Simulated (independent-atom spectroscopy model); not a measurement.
## X-ray reflectivity of La₂O₃ / NbN / Si

Model calculation of the specular X-ray reflectivity by Parratt recursion with Névot-Croce roughness and Henke factors; no beam divergence or background; θ is the grazing angle of incidence, not 2θ. Photon energy 8047.8 eV; layers from the top.

```csv
layer,density (g/cm³),thickness (nm),roughness of its top (nm)
La₂O₃,6.27,34.3,0.43
NbN,8.16,44.7,0.88
Si,2.33,substrate,0.12
```

(θ (°), log₁₀ R): (0.060, -0.02), (0.070, -0.03), (0.080, -0.03), (0.090, -0.04), (0.100, -0.04), (0.110, -0.04), (0.120, -0.05), (0.130, -0.05), (0.140, -0.06), (0.150, -0.06), (0.160, -0.07), (0.170, -0.07), (0.180, -0.08), (0.190, -0.09), (0.200, -0.09), (0.210, -0.10), (0.220, -0.11), (0.230, -0.12), (0.240, -0.13), (0.250, -0.14), (0.260, -0.16), (0.270, -0.17), (0.280, -0.19), (0.290, -0.22), (0.300, -0.25), (0.310, -0.29), (0.320, -0.35), (0.330, -0.44), (0.340, -0.55), (0.350, -0.64), (0.360, -0.68), (0.370, -0.80), (0.380, -1.09), (0.390, -1.26), (0.400, -1.07), (0.410, -1.04), (0.420, -1.05), (0.430, -1.28), (0.440, -1.40), (0.450, -1.52)

The reflectivity stays below one half from 0.32° on. Away from its ends the grid shows 1 minimum deeper than 0.02 in log₁₀ R, and log₁₀ R is -1.5 at 0.45°.
